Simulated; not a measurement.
Monolayer RuBr$_{2}$ (1H MX2-type, P-6m2 in the vacuum cell, 3 atoms) under equal strain ε along x and y, atoms relaxed, PBE (plane waves, PAW). Strained cells keep size and symmetry, so buckling is not allowed; words on stability below refer to the unstrained layer.

| ε (%) | tension xx (N/m) | gap on the k-mesh (eV) |
|---|---|---|
| -4 | -2.52 | 0.31 |
| -2 | ? | ? |
| 0 | -0.01 | 0.25 |
| 2 | 1.02 | 0.21 |
| 4 | 1.92 | 0.19 |

**Question.** Fit the shown tensions and predict the withheld one.

**Answer.** A parabola gives σ = -0.01 + 55.5ε + (-180)ε² N/m, whose slope estimates C11 + C12. At ε = -0.02 that is -1.19 N/m. The run itself gave -1.17 N/m.

**Question.** Do the same for the gap, with a straight line.

**Answer.** E_g = 0.25 + (-1.54)ε eV gives 0.28 eV. The run gave 0.30 eV.

The layer was typed in or built on a layer type; whether it exists free-standing was not checked. The PBE relaxation kept the symmetry of its start; its stability against distortions is not shown here. Magnetic state: ferromagnetic, chosen from 2 collinear starts compared on coarse meshes (ties went to the first, and starts can fall back to one state), not a proven ground state. No Hubbard U is applied. Scalar-relativistic: spin–orbit coupling is off unless named, which matters more the heavier the elements.

Potentials: the later of the program's two PAW sets.
